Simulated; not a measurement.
## Relaxation of Ta₃W

Computed with an electronic-structure code, DFT PBEsol, scalar-relativistic, plane waves, PAW. (420 eV cutoff, 12×12×12 k-mesh, Gaussian smearing of 0.10 eV, no spin polarisation)

What was changed: 3 of 4 W sites taken by Ta, cell and atoms relaxed.

Spin–orbit coupling is left out, which can shift energies with elements as heavy as these.

Command:

```bash
dft run input.yaml --threads 1 --pin off --max-ram 2560MiB --backend cpu --events-out ev --progress --plain --runs-dir out
```

Input:

```yaml
crystal:
  lattice:
    - [0.0, -3.248906648, 3.248906648]
    - [3.248906648, -3.248906648, 0.0]
    - [3.248906648, 0.0, 3.248906648]
  atoms:
    - { symbol: Ta, position: [0.0, 0.0, 0.0] }
    - { symbol: Ta, position: [0.25, 0.25, 0.25] }
    - { symbol: Ta, position: [0.5, 0.5, 0.5] }
    - { symbol: W, position: [0.75, 0.75, 0.75] }
basis:
  ecutwfc: 420
kpoints:
  mp_grid: { grid: [12, 12, 12] }
hamiltonian:
  xc: pbesol
scf:
  occupations: { method: gaussian, width: 0.1 }
output:
  forces: true
  stress: true
  eigenvalues: true
relax:
  adjacent_minimum: "off"
  f_tol: 0.015
  max_steps: 60
  cell: { stress_tol: 0.15 }
```

F is the free energy. Steps run on the plane waves of an earlier cell, but the last one, and at times one on the way, on a freshly chosen basis, so a repeated geometry can differ a little in energy.

At step 2 the energy rises: a step can overshoot before the optimiser corrects it.

Steps:

```csv
step,F − F(1) (eV),largest force component (eV/Å),V (Å³/atom),P (GPa)
1,0.0000,0.000,17.147,-1.28
2,0.0151,0.000,16.740,4.47
3,-0.0017,0.000,17.054,-0.03
4,-0.0015,0.000,17.054,-0.03
```

Relaxed structure:

```cif
data_structure
_symmetry_space_group_name_H-M 'P 1'
_symmetry_Int_Tables_number 1
_cell_length_a 4.5864
_cell_length_b 4.5864
_cell_length_c 4.5864
_cell_angle_alpha 60.000
_cell_angle_beta 60.000
_cell_angle_gamma 60.000
_cell_volume 68.22
loop_
_atom_site_label
_atom_site_type_symbol
_atom_site_fract_x
_atom_site_fract_y
_atom_site_fract_z
_atom_site_occupancy
Ta1 Ta 0.00000 0.00000 0.00000 1
Ta2 Ta 0.25000 0.25000 0.25000 1
Ta3 Ta 0.50000 0.50000 0.50000 1
W1 W 0.75000 0.75000 0.75000 1
```

It takes space group Fm-3m (No. 225, cubic). Conventional cell: a = 6.486 Å, b = 6.486 Å, c = 6.486 Å, α = 90.00°, β = 90.00°, γ = 90.00°. Ta (site symmetry -43m) is surrounded by 4 Ta at 2.81 Å and 4 W at 2.81 Å. Around Ta (site symmetry m-3m) lie 8 Ta at 2.81 Å. W (site symmetry m-3m) is surrounded by 8 Ta at 2.81 Å.

The run converged. It took 41 s on 1 thread of Arm Neoverse V1 (shared host), peak memory 0.43 GiB.